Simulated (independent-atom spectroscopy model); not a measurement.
## X-ray reflectivity of HfO₂ / SiC

Simulated: specular X-ray reflectivity by Parratt recursion with Névot-Croce roughness and Henke factors; no beam divergence or background; θ is the grazing angle of incidence, not 2θ. Photon energy 8047.8 eV; layers from the top.

```tsv
layer	density (g/cm³)	thickness (nm)	roughness of its top (nm)
HfO₂	9.42	30.3	0.65
SiC	3.21	substrate	0.87
```

```csv
θ (°),log₁₀ R
0.08,-0.01
0.11,-0.02
0.14,-0.02
0.17,-0.03
0.2,-0.03
0.23,-0.04
0.26,-0.05
0.29,-0.06
0.32,-0.08
0.35,-0.11
0.38,-0.20
0.41,-0.61
0.44,-0.75
0.47,-1.11
0.5,-1.50
0.53,-1.25
0.56,-1.56
0.59,-2.15
0.62,-1.78
0.65,-1.75
0.68,-2.18
0.71,-2.59
0.74,-2.20
0.77,-2.17
0.8,-2.53
0.83,-3.01
0.86,-2.66
0.89,-2.53
0.92,-2.76
0.95,-3.28
0.98,-3.18
1.01,-2.91
1.04,-2.98
1.07,-3.37
1.1,-3.67
1.13,-3.36
1.16,-3.26
1.19,-3.47
1.22,-3.90
1.25,-3.87
1.28,-3.63
1.31,-3.66
1.34,-3.96
1.37,-4.28
1.4,-4.09
1.43,-3.96
1.46,-4.08
1.49,-4.41
1.52,-4.55
1.55,-4.36
1.58,-4.32
1.61,-4.50
1.64,-4.80
1.67,-4.81
1.7,-4.67
1.73,-4.69
1.76,-4.91
1.79,-5.15
1.82,-5.09
1.85,-5.00
```

The reflectivity stays below one half from 0.41° on. Away from its ends the grid shows 11 minima deeper than 0.02 in log₁₀ R, and log₁₀ R is -5.0 at 1.85°.
